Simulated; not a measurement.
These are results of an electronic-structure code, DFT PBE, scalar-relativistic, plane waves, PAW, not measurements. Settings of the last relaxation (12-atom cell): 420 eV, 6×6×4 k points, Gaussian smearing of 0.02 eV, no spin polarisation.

Formation energies are uncorrected and count from the elements' standard states at the same level.

Problem. Give a relaxed trial structure of an orthorhombic semiconductor that holds Zr and 2 more elements, with a gap near 2.6 eV, a formation energy near −3.27 eV/atom and about 12 Å³ per atom, in a cell of 12 atoms. Its symmetry should be Cmmm (No. 65).

Solution. Zr₃TiO₈, space group Cmmm (No. 65). Zr on a site of symmetry mmm is surrounded by 6 O at 2.09–2.13 Å and 2 Ti at 3.20 Å; Zr on a site of symmetry mm2 is surrounded by 6 O at 2.10–2.13 Å and 2 Zr at 3.13–3.26 Å; Ti has 6 O at 1.99–2.02 Å and 2 Zr at 3.20 Å; O on a site of symmetry 2mm has 1 Ti at 2.02 Å and 2 Zr at 2.10 Å; 2 more sites not described.

```cif
data_structure
_symmetry_space_group_name_H-M 'Cmmm'
_symmetry_Int_Tables_number 65
_cell_length_a 6.8283
_cell_length_b 6.8455
_cell_length_c 6.3906
_cell_angle_alpha 90.000
_cell_angle_beta 90.000
_cell_angle_gamma 90.000
_cell_volume 298.72
loop_
_atom_site_label
_atom_site_type_symbol
_atom_site_symmetry_multiplicity
_atom_site_Wyckoff_symbol
_atom_site_fract_x
_atom_site_fract_y
_atom_site_fract_z
_atom_site_occupancy
Zr1 Zr 2 d 0.00000 0.00000 0.50000 1
Zr2 Zr 4 l 0.50000 0.00000 0.24510 1
Ti1 Ti 2 a 0.00000 0.00000 0.00000 1
O1 O 4 g 0.70444 0.00000 0.00000 1
O2 O 4 h 0.69408 0.00000 0.50000 1
O3 O 8 n 0.50000 0.68961 0.23658 1
```

The volume per atom is 12.45 Å³, the density is 5.00 g/cm³ and the formation energy is −3.266 eV/atom. The gap on the 6×6×4 mesh of the 12-atom cell is 2.55 eV.

The cell was found from a structure generator's guess, not taken from experiment. Other answers may fit too; this one was computed.

Kohn–Sham gaps at this level usually fall short of measured ones. A later test with randomly moved atoms came back to the same energy, though modes that don't fit the test's cell weren't probed.

Wall-clock times with 12 atoms in the input, where recorded: PBE single point, 88 s; PBE cell relaxation (2 runs), 2.6 to 8.2 min each. They ran on one thread of Intel Xeon at 2.5 GHz (Skylake/Cascade Lake). Launch command: `dft run input.yaml --threads 1 --pin off --max-ram 2560MiB --backend cpu --events-out ev --progress --plain --runs-dir out`. Each time covers all that its run computed. The hosts were shared, and the program was a development build.
